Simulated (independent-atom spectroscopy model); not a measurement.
# Neutron scattering length density of CoTeMoO₆

Material: CoTeMoO₆, density 5.016 g/cm³ (from a DFT-relaxed cell). Calculated from tabulated bound coherent scattering lengths (real part) and cross sections, with absorption scaled as 1/v; nuclear scattering only.

Wavelength 0.5 Å.

| Item | Value |
| --- | --- |
| Scattering length density | 3.97 × 10⁻⁶ Å⁻² |
| Critical q | 0.0141 Å⁻¹ |
| Absorption coefficient | 0.0985 cm⁻¹ |
| Incoherent coefficient | 0.0393 cm⁻¹ |
| N × coherent cross section (no crystal structure) | 0.288 cm⁻¹ |
| 1/e length, absorption and incoherent | 72.6 mm |
| X-ray scattering length density at Cu Kα (rₑNΣf₁, Henke) | 37.5 × 10⁻⁶ Å⁻² |
